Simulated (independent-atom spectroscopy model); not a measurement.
## X-ray reflectivity of IrO₂ / SiC

Model calculation of the specular X-ray reflectivity by Parratt recursion with Névot-Croce roughness and Henke factors; no beam divergence or background; θ is the grazing angle of incidence, not 2θ. Photon energy 8047.8 eV; layers from the top.

```csv
layer,density (g/cm³),thickness (nm),roughness of its top (nm)
IrO₂,10.53,4.23,0.73
SiC,3.21,substrate,0.56
```

(θ (°), log₁₀ R): (0.100, -0.02), (0.150, -0.03), (0.200, -0.04), (0.250, -0.07), (0.300, -0.31), (0.350, -0.48), (0.400, -0.63), (0.450, -0.79), (0.500, -0.95), (0.550, -1.11), (0.600, -1.28), (0.650, -1.46), (0.700, -1.65), (0.750, -1.86), (0.800, -2.08), (0.850, -2.33), (0.900, -2.60), (0.950, -2.92), (1.000, -3.30), (1.050, -3.79), (1.100, -4.46), (1.150, -4.76), (1.200, -4.32), (1.250, -4.04), (1.300, -3.89), (1.350, -3.82), (1.400, -3.80), (1.450, -3.82), (1.500, -3.87), (1.550, -3.94), (1.600, -4.03), (1.650, -4.15), (1.700, -4.28), (1.750, -4.44), (1.800, -4.62), (1.850, -4.83), (1.900, -5.07), (1.950, -5.35), (2.000, -5.67), (2.050, -6.04)

The reflectivity stays below one half from 0.3° on. Away from its ends the grid shows 1 minimum deeper than 0.02 in log₁₀ R, and log₁₀ R is -6.0 at 2.05°.
